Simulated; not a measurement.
# YCu: work and stress of cleavage

Computed with an electronic-structure code, DFT PBE, scalar-relativistic, plane waves, PAW. Settings: plane waves to 420 eV, k-mesh 17×17×6 (Γ-centred), Gaussian smearing 0.15 eV. No spin polarisation. Energies are free energies at this smearing, counted from the undisturbed cell; pressure is positive in compression.

Reference structure (relaxed at this level; it needn't be the usual structure):

```
Y Cu
1.0
     0.00000   -3.48174    0.00000
     0.00000    0.00000   -3.48174
    10.44522    0.00000    0.00000
Y Cu
3 3
Direct
  0.00000 0.00000 0.91665
  0.00000 0.00000 0.24998
  0.00000 0.00000 0.58332
  0.50000 0.50000 0.08332
  0.50000 0.50000 0.41665
  0.50000 0.50000 0.74998
```

The cut lies on the cell's a–b face, a (1 0 0) plane (indices in the standard cell, whose axes needn't be the Cartesian ones shown) of area 12.12 Å², between layers 1.74 Å apart. Vector c is lengthened by d along the normal with the atoms' Cartesian places fixed: one unrelaxed cut a cell. The traction is positive where the two halves pull on each other.

```csv
d (Å),energy (J/m²),traction (GPa)
-0.30,0.21,-15.2
0.00,0.00,0.0
0.25,0.11,7.9
0.50,0.36,12.0
1.00,1.02,13.3
1.50,1.63,10.6
2.00,2.08,7.4
3.00,2.56,2.7
4.50,2.74,0.3
6.00,2.76,0.0
```

Question: What are the work of separation and the cleavage stress, and do they fit the universal binding curve?

Answer: The energy levels off near W ≈ 2.76 J/m² (the traction is down to 0.0 GPa), the energy of the two unrelaxed faces, 1.38 J/m² each on average. The largest sampled traction is 13.3 GPa at d = 1.00 Å, and a parabola through it and its two neighbours peaks at σ_max ≈ 13.4 GPa, d ≈ 0.91 Å. The curve E = W[1 − (1 + d/ℓ)exp(−d/ℓ)] peaks in traction at d = ℓ with σ_max = W/(eℓ); with 1 J/m² per Å = 10 GPa this W and σ_max give ℓ = 0.76 Å. A parabola through that curve at the same three d peaks at 0.81 Å, against 0.91 Å here, a fair fit. Real crystals break at far lower stress, because cracks concentrate it, and on the plane of lowest W, which needn't be this one.

The cut is rigid; relaxing the faces lowers these energies and usually the stresses.

In a metal these slopes depend on the k mesh and the smearing.

Cost: 10 runs of about 25 core-minutes in all, on Arm Neoverse V1 (shared hosts).